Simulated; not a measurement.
Input for the program (plane-wave DFT, PAW):

```yaml
crystal:
  lattice:
    - [5.5921639627, 0.0, 0.0]
    - [-2.7960819814, 4.8429560538, 0.0]
    - [0.0, 0.0, 4.551902]
  atoms:
    - { symbol: Re, position: [0.332582, 0.166291, 0.75] }
    - { symbol: Re, position: [0.833709, 0.166291, 0.75] }
    - { symbol: Re, position: [0.833709, 0.667418, 0.75] }
    - { symbol: Re, position: [0.7031113522, 0.8995200452, 0.2932742181] }
    - { symbol: Re, position: [0.166291, 0.833709, 0.25] }
    - { symbol: Re, position: [0.166291, 0.332582, 0.25] }
    - { symbol: W, position: [0.6666666667, 0.3333333333, 0.25] }
    - { symbol: W, position: [0.3333333333, 0.6666666667, 0.75] }
basis:
  ecutwfc: 420
kpoints:
  mp_grid: { grid: [6, 6, 8] }
hamiltonian:
  xc: pbe
scf:
  occupations: { method: gaussian, width: 0.1 }
output:
  forces: true
  stress: true
  eigenvalues: true
```

Launched with
```bash
dft run input.yaml --threads 1 --pin off --max-ram 2560MiB --backend cpu --events-out ev --progress --plain --runs-dir out
```

Method: DFT PBE, scalar-relativistic, plane waves, PAW.

Abridged output (iterations and final results):

```
SCF iter   1: F=—  HF=-85976.308282 eV  |F-HF|=—  |Δ(HF+E_count)|=         —  Δρ=8.90e-3  dr2=1.04e-1  ethr=1.77e-3  ⟨swp⟩=4.8  Hψ=34391  notcnv=0  defer=6
SCF iter   2: F=—  HF=-85976.304602 eV  |F-HF|=—  |Δ(HF+E_count)|=   3.68e-3  Δρ=5.14e-3  dr2=3.45e-2  ethr=8.80e-5  ⟨swp⟩=1.5  Hψ=12333  notcnv=0  defer=37
SCF iter   3: F=—  HF=-85976.302436 eV  |F-HF|=—  |Δ(HF+E_count)|=   2.17e-3  Δρ=5.68e-4  dr2=3.75e-4  ethr=2.92e-5  ⟨swp⟩=2.0  Hψ=13728  notcnv=0  defer=37
SCF iter   4: F=—  HF=-85976.302369 eV  |F-HF|=—  |Δ(HF+E_count)|=   6.67e-5  Δρ=9.82e-5  dr2=7.10e-6  ethr=3.18e-7  ⟨swp⟩=2.0  Hψ=13883  notcnv=0  defer=37
SCF iter   5: F=—  HF=-85976.302415 eV  |F-HF|=—  |Δ(HF+E_count)|=   4.58e-5  Δρ=2.44e-5  dr2=6.13e-7  ethr=6.02e-9  ⟨swp⟩=2.3  Hψ=15957  notcnv=0  defer=37
SCF iter   6: F=-85976.302415 eV  HF=-85976.302415 eV  |F-HF|=2.50e-9  |Δ(HF+E_count)|=   1.84e-8  Δρ=3.77e-6  dr2=1.39e-8  ethr=8.47e-11  ⟨swp⟩=8.6  Hψ=39637  notcnv=0
SCF 1 converged in 6 iterations: F = -85976.302415 eV  dr2 = 1.39e-8
SCF converged after 6 iterations
Free energy (F): -85976.302415 eV
Harris-Foulkes:  -85976.302415 eV  (|F-HF|=2.50e-9)
Internal energy: -85976.261565 eV  (E = F + TS)
E sigma→0 (E₀):  -85976.281990 eV
Entropy (-TS):   -0.040850 eV (-5.106 meV/atom)
Fermi energy:    22.813970 eV
--- Per-component energies (eV) ---
  E_band       = -676.719284
  E_kinetic    = 4144.932941
  E_local      = -6072.350856  (includes V_loc(G=0)·N_el)
  E_nonlocal   = 294.328963
  E_hartree    = 2183.984495
  E_xc         = -2956.376127
  E_vxc        = -2300.316571  (∫ρ·V_xc dr)
  E_paw        = -69079.423308  (= ΣΔE_a)
  E_vpaw       = -1111.282802  (= ΣTr[D̂ρ^β])
  E_aug_tail   = -0.000593  (compensation charges beyond the density's cutoff)
  E_ewald      = -14491.357079
  E_smearing   = -0.040850  (= −TS)
--- Forces (eV/Å), atoms counted from 1 ---
  atom   1  Re     0.05692420     0.40333242     0.05845182
  atom   2  Re    -0.03032767     0.60531083     1.00557913
  atom   3  Re     0.14925010     0.19983308     0.30034332
  atom   4  Re     0.04757124    -3.68465228    -1.56883587
  atom   5  Re     0.07663041    -0.77382548     0.06792313
  atom   6  Re     1.18055770     1.65571268    -0.10440769
  atom   7  W     -1.40386896     1.56927016    -0.29882870
  atom   8  W     -0.07674884     0.02501832     0.53977613
--- Stress (GPa, compression-positive) ---
        1.028863       0.117167      -0.252741
        0.117167       4.101292      -1.416641
       -0.252741      -1.416641       3.147593
  P = ⅓ Tr σ = 2.7592 GPa (27.592 kbar)
--- Band table (eV; the first three rows and the last of 148) ---
  k-point 0: bands = ["-56.9897", "-56.8707", "-56.8454", "-56.8304", "-56.8114", "-56.7832", "-50.7409", "-50.7114", "-19.5042", "-19.3271", "-19.1866", "-19.0820", "-19.0289", "-18.9705", "-18.9337", "-18.9133", "-18.8255", "-18.6998", "-18.5673", "-18.4990", "-18.4738", "-18.4633", "-18.4478", "-18.4374", "-18.4084", "-18.3480", "-14.9849", "-14.9775", "-14.9655", "-14.9569", "-14.9557", "-14.9328", "13.2763", "16.5227", "17.0613", "17.1911", "17.2145", "17.2740", "17.3418", "17.4089", "17.6530", "17.9272", "18.1520", "20.6013", "20.8135", "20.9597", "21.0457", "21.2907", "21.3183", "21.4052", "21.5417", "21.6115", "21.6552", "21.7870", "21.8481", "22.1106", "22.1478", "22.2574", "22.6204 ...
  k-point 1: bands = ["-56.9876", "-56.8713", "-56.8456", "-56.8298", "-56.8124", "-56.7842", "-50.7410", "-50.7114", "-19.5051", "-19.3224", "-19.1888", "-19.1057", "-19.0483", "-18.9848", "-18.9431", "-18.8800", "-18.7847", "-18.6905", "-18.5596", "-18.5044", "-18.4758", "-18.4636", "-18.4567", "-18.4384", "-18.4097", "-18.3540", "-14.9842", "-14.9772", "-14.9659", "-14.9588", "-14.9557", "-14.9321", "13.4548", "16.5178", "16.8348", "16.8733", "17.0407", "17.2269", "17.2963", "17.3652", "18.2130", "18.3658", "18.6367", "19.7816", "20.1942", "20.2746", "20.9479", "21.1043", "21.3322", "21.4533", "21.4981", "21.5798", "21.9843", "22.0374", "22.1655", "22.2816", "22.5286", "22.7231", "22.8434 ...
  k-point 2: bands = ["-56.9822", "-56.8738", "-56.8449", "-56.8284", "-56.8149", "-56.7867", "-50.7410", "-50.7115", "-19.5095", "-19.3119", "-19.2037", "-19.1379", "-19.0593", "-19.0233", "-18.9752", "-18.7913", "-18.7106", "-18.6613", "-18.5507", "-18.5200", "-18.5018", "-18.4806", "-18.4566", "-18.4438", "-18.4115", "-18.3643", "-14.9830", "-14.9761", "-14.9685", "-14.9618", "-14.9556", "-14.9302", "13.9645", "16.4409", "16.5877", "16.6173", "16.7078", "17.2906", "17.4042", "17.4368", "18.6951", "18.8650", "19.0999", "19.2503", "19.2770", "19.4309", "20.8963", "21.0533", "21.3657", "21.4609", "21.5347", "21.7823", "21.8490", "22.0320", "22.1098", "22.2082", "22.5091", "22.6719", "23.4560 ...
  k-point 147: bands = ["-56.9709", "-56.8659", "-56.8530", "-56.8264", "-56.8184", "-56.7963", "-50.7413", "-50.7118", "-19.4894", "-19.1960", "-19.1064", "-19.0312", "-18.9796", "-18.9477", "-18.8334", "-18.8163", "-18.7514", "-18.7199", "-18.6811", "-18.6137", "-18.5810", "-18.5424", "-18.4799", "-18.4671", "-18.4438", "-18.4028", "-15.0213", "-15.0164", "-14.9799", "-14.9680", "-14.9661", "-14.9398", "16.9047", "17.0008", "17.0834", "17.1176", "17.5455", "17.7905", "17.9659", "18.0596", "18.9630", "19.3122", "19.3239", "19.5326", "19.7653", "19.7965", "19.9585", "20.1222", "20.6236", "20.7673", "20.8448", "20.9237", "21.0208", "21.2142", "21.3658", "21.4376", "22.3306", "22.6842", "22.76 ...
```

The run converged.

It took 42 s on 1 thread of Intel(R) Xeon(R) 6975P-C (Granite Rapids), on a shared host, peak memory 1.1 GiB.

Spin–orbit coupling is left out, which can shift energies with elements as heavy as these.